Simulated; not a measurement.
One starting cell of Ge (a generated trial cell of Ge in the beta-Sn structure type) was relaxed twice with the program (plane waves, PAW, scalar-relativistic): with r2SCAN at 500 eV and with PBE at 420 eV. The r2SCAN result:

Space group I4₁/amd, origin choice 1 (No. 141); a = b = 5.1298 Å, c = 2.8364 Å, α = β = γ = 90.00°

```csv
atom,site,symmetry,x,y,z
Ge,4a,-4m2,0.0000,0.0000,0.0000
```
(The calculation used a cell of 2 atoms; values per cell refer to that cell.)

```
quantity                           r2SCAN      PBE
--------------------------------  -------  -------
space group                       I4₁/amd  I4₁/amd
volume (Å³/atom)                    18.66      ___
a (Å)                               5.130      ___
c (Å)                               2.836      ___
gap (eV, no spin-orbit coupling)     0.00      ___
```

Q: Fill in the PBE column.

A: 
- volume (Å³/atom), PBE: 19.31
- a (Å), PBE: 5.189
- c (Å), PBE: 2.868
- gap (eV, no spin-orbit coupling), PBE: 0.00

Both levels end in the same structure; PBE's volume is 3.5 % larger. Neither column is exact.

No spin polarisation in the result.

The run could not lose the symmetry of its start.

All atoms sit on sites fixed by symmetry, so only the cell could relax.

The relaxed structure has the type that Ge is known to take under pressure; here it was relaxed at zero pressure, from a generated start.

The program is an electronic-structure code.
